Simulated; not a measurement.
How far is this HfN from the hull?

Theory: DFT PBE, scalar-relativistic, plane waves, PAW. Settings: cutoff 420 eV, Γ-centred meshes spaced at most about 0.3 Å⁻¹, and about 0.25 Å⁻¹ or finer for metals (2π included), Gaussian smearing. No spin polarisation.

Formation energies are uncorrected and refer to the elements' standard structures at the same level (N₂ as a molecule).

All energies are static (0 K, no zero-point motion). The k mesh leaves some 4 meV/atom of noise in the energy of each metallic cell. Spin–orbit coupling, which can matter for Hf, is left out.

The competitors are the elements and 5 reference phases of this chemical system (from databases or known types: Hf2N, Hf3N2, Hf3N4, Hf4N3, HfN), relaxed at the same level; other known phases may be missing.

The candidate was reached from: a relaxed cell, shaken at random and relaxed again.

```
Hf N
1.0
     3.15941    0.00000    0.00000
    -1.57970    2.73613    0.00000
     0.00000    0.00000    5.45107
Hf N
2 2
Direct
  0.66667 0.33333 0.25000
  0.33333 0.66667 0.75000
  0.00000 0.00000 0.00000
  0.00000 0.00000 0.50000
```

Question: Is it stable, and against what?

Answer: Not the lowest form: another structure of the same formula lies lower. Its formation energy is -1.635 eV/atom. The lowest competing phase at this composition is this:

| phase | space group | source | share of atoms | ΔE_f (eV/atom) |
| --- | --- | --- | --- | --- |
| HfN | Fm-3m (No. 225) | textbook type | 1.0000 | -1.657 |

The candidate lies 22 meV/atom above this phase. The same end was reached from a Materials Project cell. That margin is within the range where metastable phases are often made. Whether it is a true minimum wasn't tested by phonons. It has the anti-nickel arsenide type.
